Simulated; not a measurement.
**Kick test of a cell of TaCu3**

The cell was found from a structure generator's guess, not taken from experiment.

The calculation used DFT PBE, scalar-relativistic, plane waves, PAW. Plane waves to 420 eV, a k mesh through Γ of 14×14×6 on the computed 4-atom cell and Gaussian smearing (0.10 eV); no spin polarisation.

The cell below (4 atoms, space group P4/mmm (No. 123)) is relaxed within its symmetry.

```cif
data_structure
_symmetry_space_group_name_H-M 'P 1'
_symmetry_Int_Tables_number 1
_cell_length_a 2.7616
_cell_length_b 2.7616
_cell_length_c 7.1374
_cell_angle_alpha 90.000
_cell_angle_beta 90.000
_cell_angle_gamma 90.000
_cell_volume 54.43
loop_
_atom_site_label
_atom_site_type_symbol
_atom_site_fract_x
_atom_site_fract_y
_atom_site_fract_z
_atom_site_occupancy
Ta1 Ta 0.00000 0.00000 0.00000 1
Cu1 Cu 0.50000 0.50000 0.72549 1
Cu2 Cu 0.00000 0.00000 0.50000 1
Cu3 Cu 0.50000 0.50000 0.27451 1
```

For the test a repeat of it with 8 atoms (edges 2.76, 2.76, 14.27 Å) was strained at random (σ = 1.5 % a component), the atoms were moved at random (σ = 0.05 Å), and all was relaxed again on a coarse 8×8×2 mesh (in the run’s order of axes) with 0.20 eV smearing, with no symmetry imposed.

Spin–orbit coupling, which can matter for Ta, is left out.

Question: What happens?

Answer: It returns, within 2 meV/atom of the unmoved cell on that mesh and with the same symmetry when read at 0.1 Å. No instability shows in this cell; modes of other wave vectors, which need another repeat, aren't tested.

Wall-clock times, where recorded: PBE single point (8 atoms), 5.2 s; PBE cell relaxation (2 runs, 4 to 8 atoms), 38 s to 3.3 min each. They ran on one thread of AMD EPYC 9R45 (Zen 5). Launch command: `dft run input.yaml --threads 1 --pin off --max-ram 2560MiB --backend cpu --events-out ev --progress --plain --runs-dir out`. The times give a sense of scale, and aren't a controlled comparison. The hosts were shared, so the times are rough. The program was a development build.
